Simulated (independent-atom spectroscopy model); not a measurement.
## X-ray reflectivity of NbN / La / AlN / Al / Si

Model calculation of the specular X-ray reflectivity by Parratt recursion with Névot-Croce roughness and Henke factors; no beam divergence or background; θ is the grazing angle of incidence, not 2θ. Photon energy 8047.8 eV; layers from the top.

| layer | density (g/cm³) | thickness (nm) | roughness of its top (nm) |
| --- | --- | --- | --- |
| NbN | 8.36 | 10.4 | 0.39 |
| La | 5.41 | 3.12 | 0.27 |
| AlN | 2.9 | 54.2 | 0.53 |
| Al | 2.3 | 8.96 | 0.52 |
| Si | 2.33 | substrate | 0.53 |

(θ (°), log₁₀ R): (0.060, -0.01), (0.070, -0.01), (0.080, -0.01), (0.090, -0.01), (0.100, -0.01), (0.110, -0.01), (0.120, -0.01), (0.130, -0.02), (0.140, -0.02), (0.150, -0.02), (0.160, -0.02), (0.170, -0.02), (0.180, -0.02), (0.190, -0.03), (0.200, -0.03), (0.210, -0.03), (0.220, -0.03), (0.230, -0.03), (0.240, -0.04), (0.250, -0.04), (0.260, -0.05), (0.270, -0.05), (0.280, -0.06), (0.290, -0.07), (0.300, -0.07), (0.310, -0.08), (0.320, -0.10), (0.330, -0.11), (0.340, -0.12), (0.350, -0.13), (0.360, -0.16), (0.370, -0.19), (0.380, -0.21), (0.390, -0.24), (0.400, -0.27), (0.410, -0.32), (0.420, -0.38), (0.430, -0.45), (0.440, -0.51), (0.450, -0.58), (0.460, -0.67), (0.470, -0.79), (0.480, -0.93), (0.490, -1.07), (0.500, -1.19), (0.510, -1.33), (0.520, -1.52), (0.530, -1.76), (0.540, -1.97), (0.550, -2.04), (0.560, -2.04), (0.570, -2.06), (0.580, -2.08), (0.590, -2.04), (0.600, -1.93), (0.610, -1.83), (0.620, -1.78), (0.630, -1.79), (0.640, -1.81), (0.650, -1.81)

The reflectivity stays below one half from 0.41° on. Away from its ends the grid shows 1 minimum deeper than 0.02 in log₁₀ R, and log₁₀ R is -1.8 at 0.65°.
